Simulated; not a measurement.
Is this Te₃Pb₄Se stable against decomposition?

Method: DFT PBE, scalar-relativistic, plane waves, PAW. All cells share a 420 eV cutoff and Γ-centred k meshes spaced at most about 0.3 Å⁻¹ (2π included). No spin polarisation.

Energies over the elements count from the elements' standard structures at the same level, with no fitted energy shifts.

Temperature and zero-point effects are left out. These runs have no spin–orbit coupling, which can matter for Pb and Te. The reference forms of Se and Te are held partly by dispersion forces, which this level lacks.

The competitors are the elements and 6 reference phases of this chemical system (from databases or known types: PbSe, Te3Se, TePb, TePb2Se, TeSe, TeSe2), relaxed at the same level; other known phases may be missing.

The candidate was reached from: Te and Se ordered on rock salt sites.

```cif
data_structure
_symmetry_space_group_name_H-M 'P4/mmm'
_symmetry_Int_Tables_number 123
_cell_length_a 4.5935
_cell_length_b 4.5935
_cell_length_c 12.9610
_cell_angle_alpha 90.000
_cell_angle_beta 90.000
_cell_angle_gamma 90.000
_cell_volume 273.47
loop_
_atom_site_label
_atom_site_type_symbol
_atom_site_symmetry_multiplicity
_atom_site_Wyckoff_symbol
_atom_site_fract_x
_atom_site_fract_y
_atom_site_fract_z
_atom_site_occupancy
Te1 Te 1 a 0.00000 0.00000 0.00000 1
Te2 Te 2 h 0.50000 0.50000 0.25092 1
Pb1 Pb 2 g 0.00000 0.00000 0.74158 1
Pb2 Pb 1 c 0.50000 0.50000 0.00000 1
Pb3 Pb 1 d 0.50000 0.50000 0.50000 1
Se1 Se 1 b 0.00000 0.00000 0.50000 1
```

Question: Where does it stand against these competitors?

Answer: Not stable. Its formation energy is -0.430 eV/atom. The lowest competing mixture at this composition is this:

```tsv
phase	space group	source	share of atoms	ΔE_f (eV/atom)
PbSe	Fm-3m (No. 225)	Materials Project	0.2500	-0.565
TePb	Fm-3m (No. 225)	textbook type	0.7500	-0.408
```

The mixture lies at -0.447 eV/atom, and the candidate lies 17 meV/atom above it. The candidate matches no cell in the subsets of the Crystallography Open Database and the Materials Project at hand. That margin is within the range where metastable phases are often made. Whether it is a true minimum wasn't tested by phonons.
